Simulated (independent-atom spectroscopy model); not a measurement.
## Li₃CrP₂O₈: electron-excited X-ray lines

Material: Li₃CrP₂O₈, density 3.141 g/cm³ (from a DFT-relaxed cell). Calculated thin-foil intensities (RBEB ionisation, xraylib yields and rates) for an ideal detector. Only a fixed set of main lines is modelled (Kα, Kβ; from Sc Lℓ, Lη, Lα, Lβ1-4,6,15, Lγ1-3; from Gd Mα and Mβ, which are rough), and Siegbahn partners within 80 eV are merged at their weighted mean. Lines under 0.5 % are left out.

Conditions: 200 keV beam, spectrum up to 40 keV.

```csv
energy (keV),assignment,relative intensity
0.500,Cr Lℓ,2.1
0.510,Cr Lη,0.61
0.525,"O Kα1,2",100.0
0.572,"Cr Lα1,2",12.9
0.581,Cr Lβ1,4.1
0.652,"Cr Lβ3,4",0.91
2.010,"P Kα1,2",43.7
2.136,"P Kβ1,3",1.9
5.412,"Cr Kα1,2",25.3
5.947,"Cr Kβ1,3",3.3
```

Task: How do the shares of the listed intensity compare with the atomic fractions?

Result: O: 51.3 % of the intensity, 57.1 % of the atoms; Cr: 25.2 % of the intensity, 7.1 % of the atoms; P: 23.4 % of the intensity, 14.3 % of the atoms. Ionisation cross sections and fluorescence yields differ from line to line. No peak is listed for Li (not excited, outside the range or under the cut).
